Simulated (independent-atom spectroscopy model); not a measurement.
Simulated survey. Each area is atoms × Dirac-Hartree-Slater cross section × dipole angular factor (unpolarised light) × TPP-2M mean free path, with flat transmission and tabulated elemental binding energies, so there are no chemical shifts. The TPP-2M gap parameter is set to 0, which shortens the paths if the solid is an insulator. Listed are full shells bound by more than 14 eV, with kinetic energy above 150 eV and area above 1 % of the strongest (a doublet is listed only if both partners pass the cuts on binding and kinetic energy, and then whole if its stronger partner passes 1 %); Auger lines and the 2s levels of N, O and F are left out, and shallow levels are bands in real solids. Conditions: photon energy 1486.7 eV, 54.7° between source and analyser; density 5.82 g/cm³.

Question: Every element of the compound shows at least one peak. Which elements are present, and in what ratio?

```
binding energy (eV)  relative intensity
               40.4                17.0
               41.9                11.8
               64.5                 2.3
               72.6                 2.1
               83.1                0.95
               99.9                20.4
              103.3                23.9
              104.0                16.0
              117.8                 2.9
              169.4                 6.7
              358.8                20.2
              378.2                13.7
              573.0               100.0
              576.6                 8.6
              583.4                68.6
              680.2                 2.8
              802.2                 2.3
              820.8                46.2
              870.8                20.9
             1006.0                12.6
```

In this model the signal per atom, relative to the largest, is 1.00 for the peak at 573.0, 0.814 for the peak at 99.9, 0.0580 for the peak at 117.8.

Answer: Al₂HgTe₄. Assignments: 40.4 Te 4d5/2, 41.9 Te 4d3/2, 64.5 Hg 5p3/2, 72.6 Al 2p, 83.1 Hg 5p1/2, 99.9 Hg 4f7/2, 103.3 Te 4p, 104.0 Hg 4f5/2, 117.8 Al 2s, 169.4 Te 4s, 358.8 Hg 4d5/2, 378.2 Hg 4d3/2, 573.0 Te 3d5/2, 576.6 Hg 4p3/2, 583.4 Te 3d3/2, 680.2 Hg 4p1/2, 802.2 Hg 4s, 820.8 Te 3p3/2, 870.8 Te 3p1/2, 1006.0 Te 3s. Intensity over signal per atom gives Te 100.0/1.00 ≈ 100, Hg 20.4/0.814 ≈ 25, Al 2.9/0.0580 ≈ 50, in the ratio 4 : 1 : 2.
